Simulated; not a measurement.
Here is the system:

SmSI:
```cif
data_I2S2Sm2
_chemical_formula_sum 'I2 S2 Sm2'
_space_group_name_H-M_alt 'P 1'
_space_group_IT_number 1
_cell_length_a 11.16880
_cell_length_b 11.16880
_cell_length_c 11.16880
_cell_angle_alpha 23.790
_cell_angle_beta 23.790
_cell_angle_gamma 23.790
loop_
_space_group_symop_operation_xyz
  'x, y, z'
loop_
_atom_site_label
_atom_site_type_symbol
_atom_site_fract_x
_atom_site_fract_y
_atom_site_fract_z
_atom_site_occupancy
I1 I 0.11490 0.11490 0.11490 1
I2 I 0.88510 0.88510 0.88510 1
S1 S 0.30135 0.30135 0.30135 1
S2 S 0.69865 0.69865 0.69865 1
Sm1 Sm 0.38810 0.38810 0.38810 1
Sm2 Sm 0.61190 0.61190 0.61190 1
```
Starting moments (μB, in the order of the atoms I I S S Sm Sm): -0.1 -0.1 -0.2 -0.2 5.3 5.3.

This is the r²SCAN+D4-relaxed structure.

### Question
All from plane-wave PAW r²SCAN+D4, unless another level is named. Estimate the electron effective mass.

### Answer
4.8, 5.1, 13 mₑ (principal values).

### Question
Give the weight of the conduction-edge state by species (Voronoi cells).

### Answer
Sm 96 %, S 3 %.

### Question
Where in the Brillouin zone does the valence-band maximum lie?

### Answer
at Γ.

Space group R-3m. The workflow started from an entry of the Crystallography Open Database (COD). Its standing as an ambient phase is unchecked. Symmetry was held in the r²SCAN+D4 relaxation; its stability against distortions is not shown here. The final state is ferromagnetic, the only order run, not a proven ground state. Caveat: open 4f shells can settle in a state that is not the lowest. Other orbital occupations within this spin state were not tried. No Hubbard U is applied. Scalar-relativistic: spin–orbit coupling is off unless named, which matters more the heavier the elements.

Potentials: the later of the program's two PAW sets.

Edges and masses are those of Kohn–Sham bands, whose gap is no quasiparticle gap.
